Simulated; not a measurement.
**Na5CoSO2, settings compared**

The input file (plane waves):

```yaml
crystal:
  lattice:
    - [4.663084, 0.001851, -0.020315]
    - [0.001851, 4.653751, 0.078505]
    - [-0.035594, 0.137546, 8.079009]
  atoms:
    - { symbol: Na, position: [0.007463, 0.985543, 0.485817] }
    - { symbol: S, position: [0.513217, 0.463058, 0.476218] }
    - { symbol: Na, position: [0.07821, 0.49924, 0.255112] }
    - { symbol: Na, position: [0.515689, 0.949711, 0.252714] }
    - { symbol: Na, position: [0.965044, 0.495604, 0.738994] }
    - { symbol: Na, position: [0.522707, 0.960109, 0.760168] }
    - { symbol: Co, position: [0.928561, 0.938104, 0.026862] }
    - { symbol: O, position: [0.00041, 0.01928, 0.237472] }
    - { symbol: O, position: [0.010041, 0.952392, 0.793401] }
kpoints:
  mp_grid: { grid: [4, 4, 3], shift: [0.5, 0.0, 0.0] }
magnetization:
  spin_polarized: false
scf:
  occupations: { method: fermi_dirac }
hamiltonian:
  pseudopotentials: { kind: paw }
  xc: pbe
basis:
  ecutwfc: 420
output:
  forces: true
  stress: true
  eigenvalues: true
  write_density: true
  write_potential: true
  elf: true
  volumetric_format: npy
```

The command:

```bash
dft run input.yaml --threads 1 --pin off --max-ram 2560MiB --backend cpu --events-out ev --progress --plain --runs-dir out
```

Origin of the cell: a strained cell with displaced atoms, so it need not be a known compound.

The smearing width isn't typed, so it takes its default of 0.1 eV.

Output of this run (shortened):

```
SCF iter   1: F=—  HF=-14597.994406 eV  Δρ=6.02e-3  dr2=4.18e-2  defer=6
SCF iter   2: F=—  HF=-14598.012125 eV  Δρ=1.64e-2  dr2=1.05e-1  defer=31
SCF iter   3: F=—  HF=-14597.992335 eV  Δρ=4.31e-3  dr2=1.37e-2  defer=31
SCF iter   4: F=—  HF=-14597.991839 eV  Δρ=2.29e-3  dr2=7.50e-3  defer=31
SCF iter   5: F=—  HF=-14597.991626 eV  Δρ=2.23e-3  dr2=4.96e-3  defer=31
[… 7 lines left out …]
SCF iter  13: F=—  HF=-14597.991719 eV  Δρ=4.17e-5  dr2=2.29e-6  defer=31
SCF iter  14: F=—  HF=-14597.991720 eV  Δρ=3.52e-5  dr2=1.03e-6  defer=31
SCF iter  15: F=—  HF=-14597.991720 eV  Δρ=1.87e-5  dr2=2.98e-7  defer=31
SCF iter  16: F=—  HF=-14597.991720 eV  Δρ=1.27e-5  dr2=1.56e-7  defer=31
SCF iter  17: F=-14597.991720 eV  HF=-14597.991720 eV  Δρ=6.82e-6  dr2=7.03e-8
SCF 1 converged in 17 iterations: F = -14597.991720 eV  dr2 = 7.03e-8
SCF converged after 17 iterations
Free energy (F): -14597.991720 eV
Harris-Foulkes:  -14597.991720 eV  (|F-HF|=3.14e-8)
Internal energy: -14597.646580 eV  (E = F + TS)
E sigma→0 (E₀):  -14597.819150 eV
Entropy (-TS):   -0.345140 eV (-38.349 meV/atom)
Fermi energy:    4.135173 eV
--- Per-component energies (eV) ---
  E_band       = -1585.201069
  E_kinetic    = 1511.924427
  E_local      = -12698.344870  (includes V_loc(G=0)·N_el)
  E_nonlocal   = 1160.675038
  E_hartree    = 4969.043833
  E_xc         = -597.948518
  E_vxc        = -730.251598  (∫ρ·V_xc dr)
  E_paw        = -3748.994340  (= ΣΔE_a)
  E_vpaw       = -767.300298  (= ΣTr[D̂ρ^β])
  E_aug_tail   = 0.004688  (compensation charges beyond the density's cutoff)
  E_ewald      = -5194.006837
  E_smearing   = -0.345140  (= −TS)
  Σ components = -14597.991720   (vs F -14597.991720, Δ=0.00e0)
--- Forces (eV/Å), atoms counted from 1 ---
  atom   1  Na     0.031381     0.106576     1.604464
  atom   2  S      0.156785     0.076796     0.703262
  atom   3  Na    -0.444017    -0.281010    -0.142957
  atom   4  Na    -0.395000     0.312910     0.197506
  atom   5  Na     0.219573    -0.786810     0.034329
  atom   6  Na    -0.674014     0.139898    -0.154506
  atom   7  Co     2.003575     1.016610    -1.592365
  atom   8  O     -0.246383    -0.810019    -2.386871
  atom   9  O     -0.651902     0.225090     1.737309
  max |Σ_I F_I| component: 1.73e-4 eV/Å
--- Stress (GPa, compression-positive) ---
        0.219909      -0.229897       0.300911
       -0.229896       0.409246      -0.475234
        0.300911      -0.475236      -2.399216
  P = ⅓ Tr σ = -0.5900 GPa (-5.900 kbar)
```

The same input was run again with these changes:

1. `basis.ecutwfc` 420 → "300 eV"; `scf.eigensolver.kind` default → davidson
2. `crystal.symmetry` default → { detect: false }; `scf.occupations.method` fermi_dirac → methfessel_paxton; `scf.occupations.width` default → 0.3
3. `scf.n_extra_bands` default → 8; `scf.mixing.algorithm` default → broyden; `scf.mixing.beta` default → 0.3
4. `basis.ecutwfc` 420 → 30; `scf.max_iter` default → 75

```csv
run,end,SCF iterations,P (GPa),max force component (eV/Å),moment (μB),ΔE(σ→0) (meV/atom)
base,converged,17,-0.59,2.387,–,0
1,converged,21,-0.65,2.435,–,185.97
2,converged,20,-0.68,2.459,–,3.62
3,converged,16,-0.59,2.387,–,0.00
4,converged,16,-1572.66,186.837,–,624943.35
```

Energies are compared only where functional, datasets, charge and starting cell are the same.

Not properties of the system: run 1 (too coarse or loose: `basis.ecutwfc` = "300 eV"), run 2 (too coarse or loose: `scf.occupations.width` = 0.3), run 4 (a cutoff far too low).

Caveats of the base run: no spin polarisation, so a magnetic state may lie lower; the k mesh is coarse if the cell is a metal.

Run 1: the cutoff lies below the datasets' advice.
Run 2: wide smearing.
Run 4: the cutoff lies below the datasets' advice; the forces don't sum to zero within the tolerance.

The base run ran for 65 s on 1 thread of Arm Neoverse N1, on a shared host, peak memory 0.44 GiB, from the program's own first density.
